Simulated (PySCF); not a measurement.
A molecule has these computed properties:

| Item | Value |
|---|---|
| mean static polarisability (ωB97X/def2-TZVP, PySCF; gas phase, geometry B3LYP-D3(BJ)/def2-SVP) | 63.7 bohr³ |
| highest occupied level (PBE/def2-TZVP, PySCF; gas phase, geometry B3LYP-D3(BJ)/def2-SVP) | -7.14 eV |
| orbital gap (ωB97X/def2-TZVP, PySCF; gas phase, geometry B3LYP-D3(BJ)/def2-SVP) | 10.90 eV |
| highest occupied level (ωB97X/def2-TZVP, PySCF; gas phase, geometry B3LYP-D3(BJ)/def2-SVP) | -10.84 eV |
| orbital gap (PBE/def2-TZVP, PySCF; gas phase, geometry B3LYP-D3(BJ)/def2-SVP) | 4.02 eV |
| mean static polarisability (PBE/def2-TZVP, PySCF; gas phase, geometry B3LYP-D3(BJ)/def2-SVP) | 66.7 bohr³ |
| dipole moment (ωB97X/def2-TZVP, PySCF; gas phase, geometry B3LYP-D3(BJ)/def2-SVP) | 0.38 D |
| dipole moment (PBE/def2-TZVP, PySCF; gas phase, geometry B3LYP-D3(BJ)/def2-SVP) | 0.25 D |

Problem. Which substance is it?
A) CH7Cl2NSi2 (SMILES CN[Si@H](Cl)[SiH2]Cl)
B) C2H3Br2Cl (SMILES CC(Cl)(Br)Br)
C) C2H5BrTe (SMILES CC[Te]Br)
D) CBr2ClF (SMILES FC(Cl)(Br)Br)

Solution. D, CBr2ClF (SMILES FC(Cl)(Br)Br). The others differ: CH7Cl2NSi2 (SMILES CN[Si@H](Cl)[SiH2]Cl) has highest occupied level -6.08 eV (PBE/def2-TZVP, PySCF; gas phase, geometry PBE-D3(BJ)/def2-SVP) and orbital gap 4.58 eV (PBE/def2-TZVP, PySCF; gas phase, geometry PBE-D3(BJ)/def2-SVP); C2H5BrTe (SMILES CC[Te]Br) has orbital gap 1.76 eV (PBE/def2-TZVP, PySCF) and highest occupied level -5.12 eV (PBE/def2-TZVP, PySCF); C2H3Br2Cl (SMILES CC(Cl)(Br)Br) has dipole moment 1.71 D (PBE/def2-TZVP, PySCF) and mean static polarisability 79.2 bohr³ (PBE/def2-TZVP, PySCF).
